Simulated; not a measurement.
Relaxed-ion elastic tensor of Ta2GeN in space group P6_3/mmc (No. 194; Ge on 2d, Ta on 4f, N on 2a) in GPa (Voigt order), plane-wave PAW PBEsol; density 13.58 g/cm³, 13.71 Å³ per atom.

```
 286   196   198   0.0   0.0   0.0
 196   286   198   0.0   0.0   0.0
 198   198   332   0.0   0.0   0.0
 0.0   0.0   0.0   166   0.0   0.0
 0.0   0.0   0.0   0.0   166   0.0
 0.0   0.0   0.0   0.0   0.0  44.9
```

Question: Is the crystal mechanically stable?

Answer: Yes: the smallest eigenvalue of C is 44.9 GPa.

Question: Work out the Voigt, Reuss and Hill averages.

Answer: K_V = 232, K_R = 231, K_H = 232; G_V = 96.1, G_R = 67.8, G_H = 82.0 GPa.

Question: Give Young's modulus, Poisson's ratio, Pugh's ratio and the universal anisotropy index.

Answer: E = 9KG/(3K + G) = 220 GPa; ν = 0.34; K/G = 2.82 (ductile by the Pugh limit of 1.75); A_U = 5G_V/G_R + K_V/K_R − 6 = 2.09.

Question: Estimate the sound speeds and the Debye temperature.

Answer: v_l = √((K + 4G/3)/ρ) = 5010 m/s, v_t = √(G/ρ) = 2460 m/s, mean 2760 m/s; Θ = (h/k)(3n/4πV)^(1/3) v_m = 343 K.

Question: Solve the Christoffel equation for the three sound speeds along x, y, z.

Answer: Eigenvalues of C_ijkl n_j n_l equal ρv². In km/s, slowest first: x 1.82, 3.50, 4.59; y 1.82, 3.50, 4.59; z 3.50, 3.50, 4.94.

Question: How much does each axis shrink under pressure?

Answer: Linear compressibilities β_i = Σ_j S_ij (j = 1 to 3): x 1.6, y 1.6, z 1.1 per TPa.

The start of the workflow was typed in or built on a structure type; neither database checked (COD, Materials Project) lists it. Whether it is the stable phase at ambient conditions was not checked. Symmetry was held in the PBEsol relaxation; its stability against distortions is not shown here. No spin polarisation was allowed. As this level gives no gap, shear constants depend on the k-mesh and smearing (Fermi–Dirac, 0.1 eV here). Spin–orbit coupling is left out wherever it is not named.

Potentials: the earlier of the program's two PAW sets. The files were generated under PBE; for other functionals the program regenerates the frozen cores, and for LDA and PBEsol the local potential too.
